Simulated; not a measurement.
# CdTe (rock salt), tetragonal (Bain) path

CdTe (rock salt)

```xyz
2
Lattice="0.0000 3.0626 3.0626 3.0626 0.0000 3.0626 3.0626 3.0626 0.0000" Properties=species:S:1:pos:R:3 pbc="T T T"
Cd     0.0000     0.0000     0.0000
Te     3.0626     3.0626     3.0626
```

The cubic crystal is stretched along [001] and shrunk across it; the ratio is the stretch along the axis over the stretch across it, 1 for the crystal above. The volume and, as far as symmetry lets them, the atoms relax at each ratio.

Level of theory: PBE (plane waves to 420 eV, PAW, scalar-relativistic). E is the zero-smearing estimate. Stress and pressure are positive under compression. Meshes differ from point to point; differences under 0.01 eV/atom mean nothing. k meshes: 13×13×13, 14×14×14, 15×15×15. σ∥ − σ⊥ is the stress along the axis minus that across it. CdTe was relaxed with its symmetry unable to fall. Spin-orbit coupling is left out, though Te is heavy. This is one of several known forms of CdTe; the measured ambient cells at hand have space group No. 216. ΔE is measured from the cubic cell at ratio 1.

```
ratio  ΔE (eV/atom)  σ∥ − σ⊥ (GPa)  V (Å³/atom)
-----  ------------  -------------  -----------
0.660          0.49            8.3        42.26
0.694          0.41            9.9        38.98
0.707          0.38           10.4        37.92
0.729          0.33           11.1        36.31
0.763          0.25           11.5        34.14
0.797          0.19           11.2        32.45
0.831          0.13           10.3        31.13
0.866          0.08            8.6        30.14
0.900          0.04            6.5        29.45
0.934          0.02            4.1        29.01
0.969          0.00            1.8        28.78
1.000          0.00            0.0        28.73
1.003          0.00           -0.1        28.73
1.037          0.00           -1.7        28.80
1.071          0.01           -2.9        28.99
1.106          0.03           -3.8        29.30
1.140          0.04           -4.5        29.68
```

Read from the data:

- Starting structure (ratio 1) on this path: an energy minimum

(A scan under strain: stresses follow from slopes of the energy per volume, elastic moduli from its curvatures.)
